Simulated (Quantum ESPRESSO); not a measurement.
Field gradients of Mg₃NF₃ from PBE PAW (JTH datasets; density from pw.x of a modified build of Quantum ESPRESSO, gradients reconstructed from it by a script), 25 Ha, k-mesh 5×5×5 through Γ:

```yaml
crystal:
  lattice:
    - [4.21600, 0.00000, 0.00000]
    - [0.00000, 4.21600, 0.00000]
    - [0.00000, 0.00000, 4.21600]
  atoms:
    - { symbol: Mg, position: [0.00000, 0.50000, 0.50000] }
    - { symbol: Mg, position: [0.50000, 0.00000, 0.50000] }
    - { symbol: Mg, position: [0.50000, 0.50000, 0.00000] }
    - { symbol: N, position: [0.50000, 0.50000, 0.50000] }
    - { symbol: F, position: [0.50000, 0.00000, 0.00000] }
    - { symbol: F, position: [0.00000, 0.50000, 0.00000] }
    - { symbol: F, position: [0.00000, 0.00000, 0.50000] }
```
The cell was made here from an entry of the Crystallography Open Database (unchecked): atoms relaxed with PBE in the measured cell (PBE without dispersion, pw.x of Quantum ESPRESSO, symmetry kept).  Stability against distortions was not tested.

Vzz is the sum of three terms, each taken along its main axis: the smooth valence density, the ions (nucleus and frozen core) with the augmentation charges of all other spheres, and the all-electron minus smooth density in the atom's own sphere. The split hangs on the datasets.  Cores are frozen. Against all-electron runs on small test molecules, this scheme's |Vzz| missed by −6 to +4 % (−29 % in KF) on F. Mg had no test against all-electron runs.

```tsv
site	smooth valence density	ions and other spheres	own sphere	Vzz (a.u.)
Mg (atoms 1, 2, 3)	-0.041	0.006	…	…
F (atoms 5, 6, 7)	0.111	-0.204	…	…
```

Question: What belongs in the gaps?

Answer: 
- Mg (atoms 1, 2, 3), own sphere: -0.419
- Mg (atoms 1, 2, 3), Vzz (a.u.): -0.454
- F (atoms 5, 6, 7), own sphere: -0.424
- F (atoms 5, 6, 7), Vzz (a.u.): -0.516
